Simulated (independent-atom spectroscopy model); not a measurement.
VF₃: X-ray fluorescence

Material: VF₃, density 3.46 g/cm³ (from a cell in the Crystallography Open Database). Simulated primary fluorescence of a thick homogeneous sample (Sherman equation, xraylib cascade cross sections); no secondary enhancement or detector response. Only a fixed set of main lines is modelled (Kα, Kβ; from Sc Lℓ, Lη, Lα, Lβ1-4,6,15, Lγ1-3; from Gd Mα and Mβ, which are rough), and Siegbahn partners within 80 eV are merged at their weighted mean. Lines under 1 keV or 0.3 % are left out.

Conditions: 59.54 keV photons, incidence 30°, take-off 60° from the surface.

| energy (keV) | assignment | relative intensity | depth (μm) |
| --- | --- | --- | --- |
| 4.950 | V Kα1,2 | 100.0 | 31 |
| 5.427 | V Kβ1,3 | 17.1 | 40 |

The depth is the 1/e sampling depth of each line in this geometry.

No peak is listed for F: its lines are not excited, lie outside the range or fall under the cut.
